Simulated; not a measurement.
SiO2:
```yaml
crystal:
  lattice:
    - [4.08159, 0.00000, 0.00000]
    - [0.00000, 5.04083, 0.00000]
    - [0.00000, 0.00000, 4.49592]
  atoms:
    - { symbol: Si, position: [0.50000, 0.34791, 0.75000] }
    - { symbol: Si, position: [0.50000, 0.65209, 0.25000] }
    - { symbol: Si, position: [0.00000, 0.15209, 0.25000] }
    - { symbol: Si, position: [0.00000, 0.84791, 0.75000] }
    - { symbol: O, position: [0.26841, 0.61716, 0.58016] }
    - { symbol: O, position: [0.73159, 0.38284, 0.41984] }
    - { symbol: O, position: [0.23159, 0.88284, 0.08016] }
    - { symbol: O, position: [0.76841, 0.11716, 0.91984] }
    - { symbol: O, position: [0.76841, 0.88284, 0.41984] }
    - { symbol: O, position: [0.23159, 0.11716, 0.58016] }
    - { symbol: O, position: [0.73159, 0.61716, 0.91984] }
    - { symbol: O, position: [0.26841, 0.38284, 0.08016] }
```

Relaxed with PBEsol.

### Question
Give the optical modes at the zone centre with their infrared activity from DFPT, the unnamed program at the PBEsol level (PAW).

### Answer
Transverse frequencies, without the LO–TO term; a row sums one degenerate level.

| ω (cm⁻¹) | degeneracy | IR ((D/Å)²/amu) | activity | symmetry |
|---|---|---|---|---|
| 343 | 1 | 0.00 | IR-inactive | B3g |
| 363 | 1 | 1.53 | IR | B1u |
| 366 | 1 | 0.00 | IR-inactive | Ag |
| 388 | 1 | 0.00 | IR-inactive | B3g |
| 389 | 1 | 0.00 | IR-inactive | B1g |
| 435 | 1 | 34.00 | IR | B3u |
| 446 | 1 | 0.05 | IR | B3u |
| 479 | 1 | 65.42 | IR | B2u |
| 480 | 1 | 0.00 | IR-inactive | B1g |
| 483 | 1 | 0.00 | IR-inactive | Au |
| 491 | 1 | 0.00 | IR-inactive | Ag |
| 498 | 1 | 21.63 | IR | B1u |
| 512 | 1 | 0.00 | IR-inactive | B1g |
| 530 | 1 | 0.00 | IR-inactive | B2g |
| 534 | 1 | 0.00 | IR-inactive | Au |
| 550 | 1 | 0.00 | IR-inactive | Ag |
| 596 | 1 | 0.00 | IR-inactive | B3g |
| 608 | 1 | 63.84 | IR | B1u |
| 624 | 1 | 0.00 | IR-inactive | B2g |
| 633 | 1 | 0.00 | IR-inactive | B1g |
| 640 | 1 | 47.52 | IR | B3u |
| 660 | 1 | 35.25 | IR | B2u |
| 677 | 1 | 0.00 | IR-inactive | Au |
| 712 | 1 | 0.00 | IR-inactive | B2g |
| 715 | 1 | 12.98 | IR | B3u |
| 732 | 1 | 0.00 | IR-inactive | B3g |
| 741 | 1 | 14.85 | IR | B1u |
| 775 | 1 | 0.00 | IR-inactive | Ag |
| 777 | 1 | 0.00 | IR-inactive | Au |
| 780 | 1 | 0.31 | IR | B2u |
| 833 | 1 | 0.00 | IR-inactive | B3g |
| 860 | 1 | 0.00 | IR-inactive | B1g |
| 902 | 1 | 0.00 | IR-inactive | B2g |

### Question
How high does the top mode go among those that the LO–TO term moves?

### Answer
997 cm⁻¹ for q along x, 986 cm⁻¹ for q along y, 1015 cm⁻¹ for q along z.

Space group Pbcn. The first step of the workflow began from a Materials Project structure, measured or hypothetical; the Crystallography Open Database copy checked does not list it. It is not the phase usual at ambient conditions (space group No. 92, 152, 154). Symmetry was held in the PBEsol relaxation; phonons on a q-mesh show no instability.

Potentials: the later of the program's two PAW sets.
